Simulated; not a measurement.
# ZrTiS2: competing structures

Method: DFT PBE, scalar-relativistic, plane waves, PAW. All cells share a 420 eV cutoff and Γ-centred k meshes spaced at most about 0.3 Å⁻¹ (about 0.25 or finer for metals, 2π included). No spin polarisation.

The zero of energy is the elements' standard structures at the same level; no fitted shifts are applied.

All energies are static (0 K, no zero-point motion). The comparison covers the computed candidates alone. The k mesh leaves some 4 meV/atom of noise in the energy of each metallic cell. The reference form of S is held partly by dispersion forces, which this level lacks.

Invented guesses were relaxed alike, and ends that match in structure were merged. ΔE counts from the first row. Coordination counts S atoms around Ti and Zr (those within 1.25 times the shortest such distance or 1.15 times the sum of covalent radii). The ends were matched against large subsets of the Crystallography Open Database and the Materials Project, so a missing match doesn't prove that a structure is unreported.

| # | reached from | type and space group | atoms | Å³/atom | coordination | ΔE (meV/atom) | gap on mesh (eV) | in databases |
| --- | --- | --- | --- | --- | --- | --- | --- | --- |
| 1 | MgTaN2 type (P4/mmm) | P4/mmm (No. 123) | 4 | 16.8 | Zr 6, Ti 6 | 0 | 0.00 | no match |
| 2 | GaCuPt2 type (P4/mmm) | P4/mmm (No. 123) | 4 | 15.6 | Zr 8, Ti 8 | 59 | 0.00 | no match |
| 3 | Ga2CoNi type (P4/mmm) | P4/mmm (No. 123) | 4 | 15.6 | Zr 8, Ti 8 | 68 | 0.00 | no match |
| 4 | CaCuO2 type (P4/mmm) | P4/mmm (No. 123) | 4 | 17.3 | Zr 8, Ti 4 | 183 | 0.00 | no match |
| 5 | TaInSe2 type (P-6m2) | P-6m2 (No. 187) | 4 | 19.6 | Zr 2, Ti 6 | 273 | 0.00 | no match |

The lowest: Space group P4/mmm (No. 123), tetragonal, a = 3.622 Å, c = 5.118 Å. Zr is surrounded by 6 S at 2.56 Å, 8 Ti at 3.62 Å and 4 Zr at 3.62 Å; around Ti lie 6 S at 2.56 Å, 8 Zr at 3.62 Å and 4 Ti at 3.62 Å; S on its first site is surrounded by 2 Zr at 2.56 Å and 4 Ti at 2.56 Å; S on its second site is surrounded by 2 Ti at 2.56 Å and 4 Zr at 2.56 Å. Its energy over the elements is −1.28 eV/atom. Whether it is stable depends on the other phases of the system, which aren't compared here. An observed structure of this formula, if there is one, may be missing.

```cif
data_structure
_symmetry_space_group_name_H-M 'P 1'
_symmetry_Int_Tables_number 1
_cell_length_a 3.6220
_cell_length_b 3.6220
_cell_length_c 5.1181
_cell_angle_alpha 90.000
_cell_angle_beta 90.000
_cell_angle_gamma 90.000
_cell_volume 67.14
loop_
_atom_site_label
_atom_site_type_symbol
_atom_site_fract_x
_atom_site_fract_y
_atom_site_fract_z
_atom_site_occupancy
Zr1 Zr 0.00000 0.00000 0.00000 1
Ti1 Ti 0.50000 0.50000 0.50000 1
S1 S 0.00000 0.00000 0.50000 1
S2 S 0.50000 0.50000 0.00000 1
```

The second: Space group P4/mmm (No. 123), tetragonal, a = 4.446 Å, c = 3.158 Å. Around Zr lie 8 S at 2.73 Å, 4 Ti at 3.14 Å and 2 Zr at 3.16 Å; Ti has 8 S at 2.73 Å, 4 Zr at 3.14 Å and 2 Ti at 3.16 Å; around S lie 4 Ti at 2.73 Å, 4 Zr at 2.73 Å and 6 S at 3.14–3.16 Å. Counting S atoms around Ti and Zr, the first has Zr 6, Ti 6 and the second has Zr 8, Ti 8. Cells relaxed within their symmetry can be saddle points.

```cif
data_structure
_symmetry_space_group_name_H-M 'P 1'
_symmetry_Int_Tables_number 1
_cell_length_a 4.4463
_cell_length_b 4.4463
_cell_length_c 3.1585
_cell_angle_alpha 90.000
_cell_angle_beta 90.000
_cell_angle_gamma 90.000
_cell_volume 62.44
loop_
_atom_site_label
_atom_site_type_symbol
_atom_site_fract_x
_atom_site_fract_y
_atom_site_fract_z
_atom_site_occupancy
Zr1 Zr 0.00000 0.00000 0.00000 1
Ti1 Ti 0.50000 0.50000 0.00000 1
S1 S 0.50000 0.00000 0.50000 1
S2 S 0.00000 0.50000 0.50000 1
```

Some structure types and database cells were kept out of the candidates from the start, so a known form may be missing.
